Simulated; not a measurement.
One crystal and one scan (scan of one atom of the cell) at two levels, PBE (plane waves to 420 eV, PAW, scalar-relativistic) and r2SCAN (plane waves to 500 eV, PAW, scalar-relativistic), each from its own relaxed cell and on its own mesh. The cell shown is that of PBE.

hypothetical WGe2 (fluorite type, space group Fm-3m)

```xyz
6
Lattice="0.0000 6.1263 6.1263 3.0632 0.0000 3.0632 3.0632 3.0632 0.0000" Properties=species:S:1:pos:R:3 pbc="T T T"
W      0.0000     0.0000     0.0000
W      3.0632     6.1263     3.0632
Ge     1.5316     1.5316     1.5316
Ge     1.5316     4.5947     4.5947
Ge     4.5947     4.5947     4.5947
Ge     4.5947     7.6579     7.6579
```

In this cell atom 6 (Ge, nearest neighbour W at 2.653 Å; its periodic images, 4.3 Å or more away, move with it) is moved by s along Cartesian z, unit vector (0.000, 0.000, 1.000); all other atoms and the cell stay fixed. By the tetrahedral symmetry of its site, a single Ge atom moved along z in a large fluorite crystal would give an even curve; unevenness here comes from the small cell, whose images move too.

Energies are smeared free energies. Spin-orbit coupling is left out, though W is heavy. WGe2 is run without spin polarisation. WGe2 was placed on the fluorite prototype; in this space group it isn't among the measured cells at hand, so it is a hypothetical phase, unless it forms under other conditions. WGe2 was relaxed with its symmetry unable to fall. With partly filled bands, energies and forces of such displacements shift with the k mesh and the smearing. Percentages come from the unrounded values. Both scans cover s from -0.530 to 0.530 Å.

Results of PBE:

- Lattice constant a (Å): 6.126
- Energy at s = 0.530 Å (meV/cell): 712
- Force along the line at s = -0.530 Å (eV/Å): 2.665
- Force constant k = d²E/ds² at s = 0 (finite differences) (eV/Å²): 4.34
- Symmetry of the curve: not even: the positive side lies higher at ±0.530 Å
- Shape of the curve: a single well with its minimum at or next to zero displacement

Task: Estimate the r2SCAN values.

Result: 
| quantity | r2SCAN | PBE − r2SCAN |
|---|---|---|
| Lattice constant a (Å) | 6.078 | +0.048 (+0.8 %) |
| Energy at s = 0.530 Å (meV/cell) | 750 | -38 (-5.0 %) |
| Force along the line at s = -0.530 Å (eV/Å) | 2.791 | -0.126 (-4.5 %) |
| Force constant k = d²E/ds² at s = 0 (finite differences) (eV/Å²) | 4.61 | -0.27 (-5.9 %) |

PBE gives the higher value for: lattice constant a. PBE gives the lower value for: energy at s = 0.530 Å; force along the line at s = -0.530 Å; force constant k = d²E/ds² at s = 0. Both give the same symmetry of the curve: not even: the positive side lies higher at ±0.530 Å.

(For displaced atoms, the force is minus the slope of the energy, and its curvature is a force constant, which sets phonon frequencies.)
